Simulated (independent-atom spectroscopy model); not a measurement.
Model calculation of the refractive index n = 1 − δ + i β from Henke atomic scattering factors, independent atoms; the tables cover 30 eV to 30 keV.

The intended calculation: Ho₆WO₁₂, density 8.003 g/cm³, photon energy 6403.8 eV.

**Question.** The run returned δ = 3.167e-06 and β = 2.570e-07. What was wrong with the input?

**Answer.** The density was typed ten times too small, and δ and β scale with it. The sound input gives δ = 3.167e-05 and β = 2.570e-06. The typed input was:

```yaml
formula: Ho6WO12
density: 0.8003   # g/cm3
photon_energy: 6403.8   # eV
```
